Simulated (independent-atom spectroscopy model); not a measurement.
k-ratios are calculated against notional pure-element standards by Monte Carlo with 8000 tracks; absorption is included, secondary fluorescence is not, and H to Be give no line.

Q: At 15 keV and take-off angle 52.5° a compound of density 4.816 g/cm³ gives the k-ratios La Lα 0.428, Al Kα 0.184, Cu Kα 0.227. It holds only these elements. What is its simplest formula?

A: The composition follows by iterating the matrix correction: LaAl₃Cu, with mass fractions La 49.0 %, Al 28.6 %, Cu 22.4 %. The matrix corrections, mass fraction over k-ratio, are La 1.15, Al 1.55, Cu 0.99; the escaping fractions of the generated X-rays are La 0.95, Al 0.51, Cu 0.97.

Run: 0.83 s of CPU time on 1 thread of Intel(R) Xeon(R) Processor @ 2.60GHz (shared host), peak memory 0.87 GiB. The time includes the standards where they had not yet been cached.
